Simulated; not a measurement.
Phonons of a relaxed structure of TiB2 by density-functional perturbation theory (low response-accuracy setting, no LO–TO term) at Γ and zone-boundary points with q components 0 or ½ of the primitive reciprocal vectors. All values below come from r2SCAN (plane waves to 500 eV, PAW, scalar-relativistic). Γ-centred k-mesh 18×18×14, Fermi–Dirac smearing 0.05 eV. The values are rounded to 5 cm⁻¹, and ×2 or ×3 counts modes that round to the same value, whether or not symmetry makes them degenerate (no threefold degeneracy of optical modes is required in a hexagonal crystal). In metals and narrow-gap cells such values can move by 10 % and more with mesh and smearing.

```yaml
crystal:
  lattice:
    - [3.02486, 0.00000, 0.00000]
    - [-1.51243, 2.61960, 0.00000]
    - [0.00000, 0.00000, 3.22393]
  atoms:
    - { symbol: Ti, position: [0.00000, 0.00000, 0.00000] }
    - { symbol: B, position: [0.33333, 0.66667, 0.50000] }
    - { symbol: B, position: [0.66667, 0.33333, 0.50000] }
```

Space group P6/mmm (No. 191), AFLOW prototype AB2_hP3_191_a_d (C32, as in AlB2).

| q | wavenumbers (cm⁻¹; i marks imaginary) |
|---|---|
| Γ | 0 (×3), 520 (×3), 555, 895 (×2) |
| M (½, 0, 0) | 305, 320, 365, 530 (×2), 560, 805, 835, 860 |
| A (0, 0, ½) | 295 (×2), 330, 425 (×2), 520, 640, 910 (×2) |
| L (½, 0, ½) | 320, 325, 350, 535, 565, 605, 790, 815, 880 |

No instability shows at these points (nothing beyond 15i cm⁻¹, the threshold used here). Other wavevectors were not sampled, so this does not prove stability.

No spin polarisation in the result.

The first start was generated by placing the elements on the sites of a structure type. A measured structure of TiB2 has the same space group, P6/mmm (No. 191); the sites were not compared with it.
